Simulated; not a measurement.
ZrIr3:
```yaml
crystal:
  lattice:
    - [3.97692, 0.00000, 0.00000]
    - [0.00000, 3.97692, 0.00000]
    - [0.00000, 0.00000, 3.97692]
  atoms:
    - { symbol: Zr, position: [0.00000, 0.00000, 0.00000] }
    - { symbol: Ir, position: [0.50000, 0.50000, 0.00000] }
    - { symbol: Ir, position: [0.00000, 0.50000, 0.50000] }
    - { symbol: Ir, position: [0.50000, 0.00000, 0.50000] }
```

Relaxed with PBE. Special points in fractions of this cell's reciprocal vectors: Γ (0.000, 0.000, 0.000); X (0.000, 0.500, 0.000); M (0.500, 0.500, 0.000); R (0.500, 0.500, 0.500).

Q: List the band energies nearest the Fermi level at these points for PBE with spin–orbit coupling (plane waves, PAW).

A: In eV from the Fermi level; about four levels below and three above (degenerate sets whole), none deeper than 8.9 eV; points with the same levels are listed once.

| k | below | above |
|---|---|---|
| Γ | -0.01 -0.01 -0.01 -0.01 | 1.17 1.17 1.40 1.40 |
| X | -1.06 -1.06 -0.91 -0.91 | 0.38 0.38 1.58 1.58 |
| M | -0.69 -0.69 -0.56 -0.56 | 2.33 2.33 2.45 2.45 |
| R | -1.59 -1.59 -1.59 -1.59 -0.33 -0.33 | 0.68 0.68 0.68 0.68 |

Space group Pm-3m (Cu3Au type). The workflow started from a Materials Project entry (that database holds measured and hypothetical structures alike); the Crystallography Open Database files this formula in space group No. 221, but the cells were not matched. Its standing as an ambient phase is unchecked. Symmetry was held in the PBE relaxation; of distortions, only those at the zone centre were tested. No spin polarisation was allowed.

Potentials: the later of the program's two PAW sets.
